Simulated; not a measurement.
Starting cell, ScOF (space group P4/nmm):

```
ScOF
1.0
    7.07122     0.00000     0.00000
    3.53561     3.53561     0.00000
    0.00000     0.00000     5.02782
Sc O F
4 4 4
Direct
  0.25000   0.00000   0.70892
  0.75000   0.00000   0.70892
  0.75000   0.50000   0.29108
  0.25000   0.50000   0.29108
  0.00000   0.00000   0.50000
  0.50000   0.00000   0.50000
  0.00000   0.50000   0.50000
  0.50000   0.50000   0.50000
  0.00000   0.50000   0.00000
  0.50000   0.50000   0.00000
  0.00000   0.00000   0.00000
  0.50000   0.00000   0.00000
```

A phonon eigenvector at M = (0.5, 0.5, 0.0) is frozen into this cell: atom i moves by Q times the vector below, so Q is the largest atomic displacement, in Å. The cell is held. It is one choice among 2 degenerate patterns. (q is in reciprocal vectors of the primitive cell; the cell shown is doubled to hold the pattern.)

```
atom       x       y      z
----  ------  ------  -----
Sc1    0.014   1.000  0.000
Sc2   -0.014  -1.000  0.000
Sc3    1.000   0.014  0.000
Sc4   -1.000  -0.014  0.000
```

Atoms not listed stay in place.

Level of theory: LDA (plane waves to 420 eV, PAW, scalar-relativistic). k mesh 9×9×7 (Γ-centred), Fermi-Dirac smearing 0.05 eV. E stands for the smeared free energy. ScOF is run without spin polarisation. ScOF was relaxed with its symmetry unable to fall, and this structure is a saddle, not a minimum: another pair of modes at M is imaginary (124i cm⁻¹). The PAW data are the program's earlier set. This structure of ScOF comes from the Materials Project and wasn't matched to a measured cell, so whether it has been observed is unchecked. The zero of ΔE is the undisplaced structure.

```json
[
 {"Q (Å)": "-0.280", "ΔE (meV/cell)": "5166"},
 {"Q (Å)": "-0.187", "ΔE (meV/cell)": "2236"},
 {"Q (Å)": "-0.093", "ΔE (meV/cell)": "549"},
 {"Q (Å)": "0.000", "ΔE (meV/cell)": "0"},
 {"Q (Å)": "0.093", "ΔE (meV/cell)": "549"},
 {"Q (Å)": "0.187", "ΔE (meV/cell)": "2236"},
 {"Q (Å)": "0.280", "ΔE (meV/cell)": "5166"}
]
```

**Question.** Which DFPT wavenumber at M = (0.5, 0.5, 0.0) belongs to this mode?
A) 436 cm⁻¹
B) 252 cm⁻¹
C) 696 cm⁻¹
D) 117 cm⁻¹

**Answer.** A, 436 cm⁻¹. The curvature of the scan gives 436 cm⁻¹

(A displaced cell: forces are minus the slopes of the energy, force constants its curvatures, and phonons follow from these.)
